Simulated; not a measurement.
Cs₂NaBiF₆:
```yaml
crystal:
  lattice:
    - [0.00000, 4.46379, 4.46379]
    - [4.46379, 0.00000, 4.46379]
    - [4.46379, 4.46379, 0.00000]
  atoms:
    - { symbol: Cs, position: [0.25000, 0.25000, 0.25000] }
    - { symbol: Cs, position: [0.75000, 0.75000, 0.75000] }
    - { symbol: Na, position: [0.50000, 0.50000, 0.50000] }
    - { symbol: Bi, position: [0.00000, 0.00000, 0.00000] }
    - { symbol: F, position: [0.25050, 0.25050, 0.74950] }
    - { symbol: F, position: [0.74950, 0.74950, 0.25050] }
    - { symbol: F, position: [0.74950, 0.25050, 0.25050] }
    - { symbol: F, position: [0.25050, 0.74950, 0.74950] }
    - { symbol: F, position: [0.25050, 0.74950, 0.25050] }
    - { symbol: F, position: [0.74950, 0.25050, 0.74950] }
```

x, y and z are the axes in which the lattice vectors are written.

Problem. Give the high-frequency dielectric tensor and the Born effective charge tensors of the independent atoms from DFPT, plane-wave PAW LDA.

Solution. 
ε∞:
```
2.63  0.00  0.00
0.00  2.63  0.00
0.00  0.00  2.63
```
Z* of atom 1 (Cs), rows: field, columns: displacement, in e:
```
1.35  0.00  0.00
0.00  1.35  0.00
0.00  0.00  1.35
```
Z* of atom 3 (Na), rows: field, columns: displacement, in e:
```
1.26  0.00  0.00
0.00  1.26  0.00
0.00  0.00  1.26
```
Z* of atom 4 (Bi), rows: field, columns: displacement, in e:
```
3.67  0.00  0.00
0.00  3.67  0.00
0.00  0.00  3.67
```
Z* of atom 5 (F), rows: field, columns: displacement, in e:
```
-0.93   0.00   0.00
 0.00  -0.93   0.00
 0.00   0.00  -1.95
```

Space group Fm-3m. The workflow started from a Materials Project entry (that database holds measured and hypothetical structures alike); the Crystallography Open Database files this formula in space group No. 225, but the cells were not matched. Whether it is the stable phase at ambient conditions was not checked. The cell was relaxed with LDA under the symmetry of its start; of distortions, only those at the zone centre were tested. Scalar-relativistic: spin–orbit coupling is off unless named, which matters more the heavier the elements.

Potentials: the later of the program's two PAW sets.
